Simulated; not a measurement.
PaGe (space group Fm-3m, from a cell of ThGe)

Computed with an electronic-structure code (plane waves, PAW, 420 eV cutoff): PBE+U (U_eff = 3 eV on Pa 5f), scalar-relativistic, collinear spin, 6×6×6 k-mesh, Gaussian smearing of 0.05 eV. The datasets are the program's generated set soft_2.

```yaml
crystal:
  lattice:
    - [0.00000, 2.98746, 2.98746]
    - [2.98746, 0.00000, 2.98746]
    - [2.98746, 2.98746, 0.00000]
  atoms:
    - { symbol: Pa, position: [0.50000, 0.50000, 0.50000] }
    - { symbol: Ge, position: [0.00000, 0.00000, 0.00000] }
```

This is a trial structure made by placing the elements on a prototype's sites, so it needn't be the stable form.

Starting moments: Pa 1.0 μB on each such atom, all parallel.

The open shells were started in several ways at this geometry.

Problem. Which starts reach the lowest state found, and how high do the others end?
- carried from the relaxation
- from atoms, symmetry kept, no search for lower states
- from atoms, default search
- typed occupation matrices (real harmonics drawn at random), symmetry off
- from atoms, wider search

Solution. 
| start | above the lowest (meV/atom) | gap on the mesh (eV) | P (GPa) | largest spin moment (μB) | natural occupations | electrons by representation |
| --- | --- | --- | --- | --- | --- | --- |
| carried from the relaxation | 1.1 | metal | -0.1 | 0.88 | Pa1 up: 0.01 0.02 0.02 0.02 0.05 0.05 0.95; Pa1 down: 0.01 0.02 0.02 0.02 0.03 0.04 0.04 | 1.0 in T1u |
| from atoms, symmetry kept, no search for lower states | 251.5 | metal | -5.8 | 0.37 | Pa1 up: 0.04 0.04 0.04 0.06 0.21 0.21 0.21; Pa1 down: 0.02 0.04 0.04 0.04 0.08 0.08 0.08 | 0.6 in T1u |
| from atoms, default search | 0.0 | metal | -0.2 | 0.88 | Pa1 up: 0.01 0.02 0.02 0.03 0.05 0.05 0.95; Pa1 down: 0.01 0.02 0.02 0.02 0.03 0.04 0.04 | 1.0 in T1u |
| typed occupation matrices (real harmonics drawn at random), symmetry off | 11.0 | metal | 0.4 | 0.91 | Pa1 up: 0.01 0.03 0.03 0.04 0.04 0.04 0.96; Pa1 down: 0.01 0.01 0.02 0.02 0.04 0.04 0.04 | 1.0 in T2u |
| from atoms, wider search | 0.0 | metal | -0.2 | 0.88 | Pa1 up: 0.01 0.02 0.02 0.03 0.05 0.05 0.95; Pa1 down: 0.01 0.02 0.02 0.02 0.03 0.04 0.04 | 1.0 in T1u |

3 of 5 starts end within 2 meV/atom of the lowest state.

Representations are the program's labels for the first open shell's part-filled spin channel, by the site's point group or the nearest higher one; shares under 0.25 are left out.

«typed occupation matrices (real harmonics drawn at random), symmetry off» didn't keep its typed occupations

Of the lowest state: With a Hubbard U or exact exchange the result depends on the state in which the open shell ends, and a lower one can't be excluded. Spin–orbit coupling, which matters for such heavy elements, is left out. The order of the orbitals lowers the symmetry, along an axis that is one of several equivalent ones. Site moments are of spin, integrated over atomic spheres. Outside insulating oxides and halides a U of this size tends to overlocalise the f electrons and swell the cell by several per cent or more; the magnetism that it makes in a metal isn't a prediction either. The k-mesh is coarse, so small energy differences aren't converged.

Time and hardware: 6 of the runs behind this (inputs of 2 atoms) needed 4.5 s to 2 min of wall time each (median 41 s), on 2 threads of Arm Neoverse V1 (where recorded). Launch command of the longest: `dft run input.yaml --threads 2 --pin off --max-ram 3072MiB --backend cpu --events-out ev --progress --plain --runs-dir out`. Some hosts were shared, and the program was a development build.
